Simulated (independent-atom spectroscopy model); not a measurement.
**CoH₂Cl₂O: calculated X-ray and electron spectroscopy data**

Density 2.696 g/cm³ (from a DFT-relaxed cell); formula mass 148 g/mol; mass fractions Co 39.9 %, H 1.4 %, Cl 48.0 %, O 10.8 %.

**Electron mean free paths.** Computed with TPP-2M (inelastic) and free-atom Dirac partial waves (elastic, transport); the effective attenuation length for overlayers is L = λ(1 − 0.738 ω) with albedo ω = λ/(λ + λ_tr). The TPP-2M gap parameter is set to 0, which shortens the paths if the solid is an insulator. Both formulas are extrapolated above 2 keV.

TPP-2M valence count per formula unit: 31; free-electron plasmon energy 21.7 eV.

| energy (eV) | inelastic λ (nm) | elastic (nm) | transport (nm) | albedo | attenuation length (nm) |
| --- | --- | --- | --- | --- | --- |
| 100 | 0.559 | 0.512 | 0.984 | 0.362 | 0.409 |
| 142 | 0.640 | 0.611 | 1.33 | 0.326 | 0.486 |
| 200 | 0.761 | 0.721 | 1.75 | 0.303 | 0.591 |
| 796 | 1.93 | 1.56 | 9.22 | 0.173 | 1.69 |
| 1200 | 2.65 | 2.01 | 16.5 | 0.139 | 2.38 |
| 2000 | 3.98 | 2.81 | 35.0 | 0.102 | 3.68 |
| 3000 | 5.54 | 3.73 | 65.4 | 0.078 | 5.23 |
| 8000 | 12.6 | 7.89 | 323 | 0.038 | 12.3 |

**X-ray fluorescence.** Calculated with the Sherman equation for a thick sample under monochromatic light: primary fluorescence only, ideal detector. Only a fixed set of main lines is modelled (Kα, Kβ; from Sc Lℓ, Lη, Lα, Lβ1-4,6,15, Lγ1-3; from Gd Mα and Mβ, which are rough), and Siegbahn partners within 80 eV are merged at their weighted mean. Lines under 1 keV or 0.3 % are left out.

Conditions: 22.163 keV photons, incidence 30°, take-off 60° from the surface.

| energy (keV) | assignment | relative intensity | depth (μm) |
| --- | --- | --- | --- |
| 2.622 | Cl Kα1,2 | 2.1 | 6.3 |
| 6.925 | Co Kα1,2 | 100.0 | 26 |
| 7.649 | Co Kβ1,3 | 17.0 | 33 |

The depth is the 1/e sampling depth of each line in this geometry.

**Photoelectron survey.** Simulated without chemical shifts from Dirac-Slater cross sections, dipole angular factors and TPP-2M paths; analyser transmission is flat. The TPP-2M gap parameter is set to 0, which shortens the paths if the solid is an insulator. Listed are full shells bound by more than 14 eV, with kinetic energy above 150 eV and area above 1 % of the strongest (a doublet is listed only if both partners pass the cuts on binding and kinetic energy, and then whole if its stronger partner passes 1 %); Auger lines and the 2s levels of N, O and F are left out, and shallow levels are bands in real solids.

Conditions: photon energy 1486.7 eV, 60° between source and analyser.

| binding energy (eV) | assignment | relative intensity |
| --- | --- | --- |
| 18.0 | Cl 3s | 5.4 |
| 58.9 | Co 3p3/2 | 17.7 |
| 59.9 | Co 3p1/2 | 9.1 |
| 101.0 | Co 3s | 11.5 |
| 200.0 | Cl 2p3/2 | 38.1 |
| 202.0 | Cl 2p1/2 | 19.5 |
| 270.0 | Cl 2s | 43.4 |
| 532.0 | O 1s | 30.7 |
| 778.1 | Co 2p3/2 | 100.0 |
| 793.2 | Co 2p1/2 | 50.9 |
| 925.1 | Co 2s | 34.9 |

**Core-loss edges.** Simulated for a thin specimen: atoms × partial cross section (first Born approximation, Dirac-Hartree-Slater continuum), single scattering, no white lines or giant resonances. Listed are K, p, d and f edges from 35 to 3200 eV; where a pair is split by more than 0.35 of the window only the lower edge is given, and overlap of windows is ignored.

Conditions: 80 keV beam, collection semi-angle 20 mrad, window 50 eV.

```
edge (eV)  assignment  relative intensity  cross section (b)
       59     Co M2,3                45.0              32600
      200     Cl L2,3               100.0              36200
      532         O K                 1.8               1280
      778     Co L2,3                 2.2               1570
     2822        Cl K               0.028               10.0
```
